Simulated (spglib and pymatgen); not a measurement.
# SiNi2: one structure

```cif
data_Ni4Si2
_chemical_formula_sum 'Si2 Ni4'
_space_group_name_H-M_alt 'P63/mmc'
_space_group_IT_number 194
_space_group_name_Hall '-P 6c 2c'
_cell_length_a 3.87261
_cell_length_b 3.87261
_cell_length_c 4.91621
_cell_angle_alpha 90.000
_cell_angle_beta 90.000
_cell_angle_gamma 120.000
loop_
_atom_site_label
_atom_site_type_symbol
_atom_site_symmetry_multiplicity
_atom_site_Wyckoff_symbol
_atom_site_fract_x
_atom_site_fract_y
_atom_site_fract_z
_atom_site_occupancy
Si1 Si 2 d 0.66667 0.33333 0.25000 1
Ni1 Ni 2 c 0.33333 0.66667 0.25000 1
Ni2 Ni 2 a 0.00000 0.00000 0.00000 1
```

Problem. Compute the powder pattern for Fe Kα radiation (λ = 1.93735 Å).

Solution. Simulated powder pattern, Fe Kα, λ = 1.93735 Å (kinematic, ideal powder, no thermal factors, no anomalous dispersion; the 30 strongest lines at most, above 1 %, up to 2θ = 90°):

```tsv
2θ (°)	d (Å)	I/Imax (%)	hkl
33.58	3.354	6.2	(1 0 -1 0)
40.93	2.771	23	(1 0 -1 1)
46.42	2.458	2.1	(0002)
58.50	1.983	100	(1 0 -1 2)
60.04	1.936	93	(1 1 -2 0)
75.23	1.587	3.7	(2 0 -2 1)
79.11	1.521	2.8	(1 1 -2 2)
82.28	1.472	2.9	(1 0 -1 3)
88.74	1.385	32	(2 0 -2 2)
```

Coordinates from mp-507 of the Materials Project (computed, not measured). (spglib and pymatgen; tolerance 0.01 Å.)
